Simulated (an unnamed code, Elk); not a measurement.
**Core-level binding energy of Ga in Ga₂Cu**

```
Ga Cu
1.0
     0.00000    2.83000    5.83900
     2.83000    0.00000    5.83900
     2.83000    2.83000    0.00000
Ga Cu
4 2
Direct
  0.14750 0.14750 0.35250
  0.64750 0.64750 0.85250
  0.35250 0.35250 0.14750
  0.85250 0.85250 0.64750
  0.00000 0.00000 0.00000
  0.50000 0.50000 0.50000
```

The cell is entry 1524302 of the Crystallography Open Database, unrelaxed.

Computed with Elk 11.2.3 (with local patches); functional LDA, scalar-relativistic. Settings: a Γ-centred 7×7×7 k mesh, Fermi–Dirac smearing of 0.082 eV, R·Kmax = 7, lmax = 8, sphere radii Ga 2.14, Cu 2.14 bohr, no spin polarisation. Methods: all-electron APW+lo with Dirac cores.

Elk's basis wasn't converged run by run.

Part or all of an electron is taken from a core state of atom 1 (Ga) and put into the lowest empty bands, so the cell stays neutral. The hole repeats at 4.0 Å and is shared by both spins, which makes its energy higher than that of a spin-polarised hole, most of all for deep s shells.

PAW puts the pressure of this cell at -6.95 GPa.

```csv
hole,ground-state level below the Fermi level (eV),ΔE per electron (eV),level below the new Fermi level (eV),valence charge drawn into the sphere (e)
0.50 in 2p3/2,1084.23,1098.54,1113.06,0.340
1.00 in 2p3/2,1084.23,1113.12,?,0.697
```

**Question.** Fill in "level below the new Fermi level (eV)" for the row "1.00 in 2p3/2".

**Answer.** 1142.59.

**Question.** Which two entries should agree by Slater's transition-state argument, and do they?

**Answer.** The level at half a hole and the energy of the whole hole: 1113.06 against 1113.12 eV, a difference of -0.06 eV. The whole hole costs 28.9 eV more than the depth of the ground-state level.

**Question.** What does the unnamed code give on PAW files with a hole dataset, in the same cell and mesh (cutoff 420 eV, files made under PBE, valence with spin)?

**Answer.** 2p 1120.48 eV. For p, d and f shells these are weighted means of the spin–orbit lines, which lie above the line of higher j. The two programs treat the hole's spin and the core's relativity in different ways, so their absolute values needn't agree.

**Question.** Replace the atom by Ge (the equivalent core). How alike is the screening?

**Answer.** The sphere gains 0.758 e over the ground state, against 0.697 e of valence charge with the whole hole.

Wall-clock with 6 atoms in the input: unnamed code, 32 s, on 2 threads of AMD EPYC 7R43 (Zen 3). Time covers all that its run computed. The hosts were shared, and the unnamed code was a development build.
